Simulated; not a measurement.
A starting guess for Cu:

```
CELL_PARAMETERS angstrom
      0.00000     1.80500     1.80500
      1.80500     0.00000     1.80500
      1.80500     1.80500     0.00000
ATOMIC_POSITIONS crystal
  Cu 0.00000 0.00000 0.00000
```

Problem. What pressure does r²SCAN+D4 in a plane-wave PAW code find here?

Solution. -6.1 GPa.

Problem. Cell and atoms are relaxed under the start's symmetry. What changes?

Solution. The volume shrinks by 3.8 % and the energy changes by -9 meV/atom; space group Fm-3m. Structure at the end of this first relaxation, on a 16×16×16 k-mesh:
```
CELL_PARAMETERS angstrom
      0.00000     1.78170     1.78170
      1.78170     0.00000     1.78170
      1.78170     1.78170     0.00000
ATOMIC_POSITIONS crystal
  Cu 0.00000 0.00000 0.00000
```

Symmetry was held in the r²SCAN+D4 relaxation. The run is not spin-polarised. The pairwise dispersion correction was not fitted to metals.

Potentials: the earlier of the program's two PAW sets. The files were generated under PBE; for other functionals the program regenerates the frozen cores, and for LDA and PBEsol the local potential too.
